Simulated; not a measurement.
YN:
```cif
data_N4Y4
_chemical_formula_sum 'Y4 N4'
_space_group_name_H-M_alt 'Fm-3m'
_space_group_IT_number 225
_space_group_name_Hall '-F 4 2 3'
_cell_length_a 4.90600
_cell_length_b 4.90600
_cell_length_c 4.90600
_cell_angle_alpha 90.000
_cell_angle_beta 90.000
_cell_angle_gamma 90.000
loop_
_atom_site_label
_atom_site_type_symbol
_atom_site_symmetry_multiplicity
_atom_site_Wyckoff_symbol
_atom_site_fract_x
_atom_site_fract_y
_atom_site_fract_z
_atom_site_occupancy
Y1 Y 4 a 0.00000 0.00000 0.00000 1
N1 N 4 b 0.50000 0.50000 0.50000 1
```
(The calculation used a cell of 2 atoms; values per cell refer to that cell.)

This is the PBE-relaxed structure.

### Question
All from PBE (plane waves, PAW), unless another level is named. Give the smallest direct gap on the standard path.

### Answer
0.61 eV.

### Question
And the formation energy from the elements (no fitted shifts)?

### Answer
-1.69 eV/atom.

### Question
Next, the weight of the valence-edge state by species (Voronoi cells)?

### Answer
N 94 %, Y 6 %.

### Question
What about the valence-band maximum?

### Answer
at Γ.

The cell was relaxed with PBE under the symmetry of its start. The run is not spin-polarised. The volume moved by 18 % from the start of the relaxation. The references are the lowest solids computed at this level, not always the standard phases (solids in place of the gases). Scalar-relativistic: spin–orbit coupling is off unless named, which matters more the heavier the elements.

Potentials: the later of the program's two PAW sets.
